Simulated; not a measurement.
The cell whose phonons are given is a generated cell of Bi: the first start was made by placing the elements on the sites of a structure type, and the end was not matched to a known phase here, so it may be hypothetical. Known forms of Bi include space group No. 166.

Phonons of a relaxed structure of Bi by density-functional perturbation theory (low response-accuracy setting, no LO–TO term) at Γ and zone-boundary points with q components 0 or ½ of the primitive reciprocal vectors. The numbers are results of r2SCAN (plane waves to 500 eV, PAW, scalar-relativistic), not measurements. Γ-centred k-mesh 14×14×14, Fermi–Dirac smearing 0.05 eV. The values are rounded to 5 cm⁻¹; in metals and narrow-gap cells they move by 10 % and more with mesh and smearing.

```
Bi
1.0
    3.25344     0.00000     0.00000
    0.00000     3.25344     0.00000
    0.00000     0.00000     3.25344
Bi
1
Direct
  0.00000   0.00000   0.00000
```

Space group Pm-3m (No. 221), simple cubic type.

Q: Are there soft modes? Where, and how strong?

A: It is dynamically unstable: strongly imaginary modes at R (½, ½, ½) (130i cm⁻¹). Two modes at X (½, 0, 0) are also imaginary, but so weakly (10i cm⁻¹) that their sign is uncertain.

Q: Give the phonon wavenumbers.

A: 
```json
[
 {"q": "Γ", "wavenumbers (cm⁻¹; i marks imaginary)": "0 (×3)"},
 {"q": "X (½, 0, 0)", "wavenumbers (cm⁻¹; i marks imaginary)": "10i (×2), 40"},
 {"q": "M (½, ½, 0)", "wavenumbers (cm⁻¹; i marks imaginary)": "25, 55 (×2)"},
 {"q": "R (½, ½, ½)", "wavenumbers (cm⁻¹; i marks imaginary)": "130i (×3)"}
]
```

Q: The atoms are displaced along the most unstable mode at R (½, ½, ½) (one member of a degenerate set) (largest move 0.15 Å) and cell and atoms are relaxed. What results?

A: The pattern moves Bi by 1.00 (largest amplitude of each element, relative to the largest of all) and lowers the symmetry to I4/mmm (No. 139) in a cell of 2 atoms. On relaxation it does not go back: it reaches I4/mmm (No. 139), 0.04 eV/atom below the parent; volume +4.7 %.

Space group I4/mmm (No. 139); a = b = 4.583 Å, c = 6.869 Å, α = β = γ = 90.00°

```
atom  site  symmetry       x       y       z
----  ----  --------  ------  ------  ------
Bi      4e       4mm  0.0000  0.0000  0.2817
```
(The calculation used a cell of 2 atoms; values per cell refer to that cell.)

No spin polarisation in the result.
